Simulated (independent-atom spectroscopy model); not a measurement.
# Yb₂MnSe₄: photoelectron survey

Material: Yb₂MnSe₄, density 6.303 g/cm³ (from a DFT-relaxed cell). Simulated without chemical shifts from Dirac-Slater cross sections, dipole angular factors and TPP-2M paths; analyser transmission is flat. The TPP-2M gap parameter is set to 0, which shortens the paths if the solid is an insulator. Listed are full shells bound by more than 14 eV, with kinetic energy above 150 eV and area above 1 % of the strongest (a doublet is listed only if both partners pass the cuts on binding and kinetic energy, and then whole if its stronger partner passes 1 %); Auger lines and the 2s levels of N, O and F are left out, and shallow levels are bands in real solids.

Conditions: photon energy 1486.7 eV, 60° between source and analyser.

Peaks as binding energy (eV) (assignment, relative intensity): 24.1 (Yb 5p3/2, 8.2), 30.3 (Yb 5p1/2, 3.9), 47.2 (Mn 3p, 9.5), 52.0 (Yb 5s, 4.2), 54.6 (Se 3d5/2, 35.3), 55.5 (Se 3d3/2, 24.3), 82.3 (Mn 3s, 4.6), 160.7 (Se 3p3/2, 76.1), 166.5 (Se 3p1/2, 39.3), 182.4 (Yb 4d5/2, 100.0), 191.2 (Yb 4d3/2, 69.0), 229.6 (Se 3s, 36.0), 339.7 (Yb 4p3/2, 53.1), 388.7 (Yb 4p1/2, 22.2), 480.5 (Yb 4s, 18.2), 638.7 (Mn 2p3/2, 40.0), 649.9 (Mn 2p1/2, 20.5), 769.1 (Mn 2s, 17.5).

Q: How do the shares of the listed intensity compare with the atomic fractions?

A: Yb: 47.9 % of the intensity, 28.6 % of the atoms; Se: 36.3 % of the intensity, 57.1 % of the atoms; Mn: 15.8 % of the intensity, 14.3 % of the atoms. Subshell cross sections and mean free paths differ from peak to peak.
